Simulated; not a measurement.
CdS (P6_3mc), relaxed and computed with several functionals (plane waves, PAW).

| functional | a (Å) | c (Å) | V (Å³/atom) | gap (eV) | B₀ by P(V) fit (GPa) |
|---|---|---|---|---|---|
| LDA | [?] | [?] | [?] | [?] | [?] |
| HSE06 | 4.166 | 13.570 | 25.49 | 2.14 | 59.3 |
| r²SCAN | 4.160 | 13.554 | 25.39 | 1.59 | 60.4 |
| PBE | 4.193 | 13.673 | 26.03 | 1.08 | 53.3 |

Question: What belongs in the gaps?

Answer: 
- LDA, a (Å): 4.072
- LDA, c (Å): 13.286
- LDA, V (Å³/atom): 23.85
- LDA, gap (eV): 0.99
- LDA, B₀ by P(V) fit (GPa): 67.9

Built on a structure type that need not be the filed one of that space group: CdS, P6_3mc (Cd on 2a, Cd on 2b, S on 2a, S on 2b). Not the usual ambient phase: CdS, P6_3mc (Cd on 2a, Cd on 2b, S on 2a, S on 2b). All cells were relaxed under the symmetry of their starts (and spin orders); stability against distortions was not tested throughout. Scalar-relativistic: spin–orbit coupling is off unless named, which matters more the heavier the elements.

Potentials: the later of the program's two PAW sets.

The program is a plane-wave DFT code.
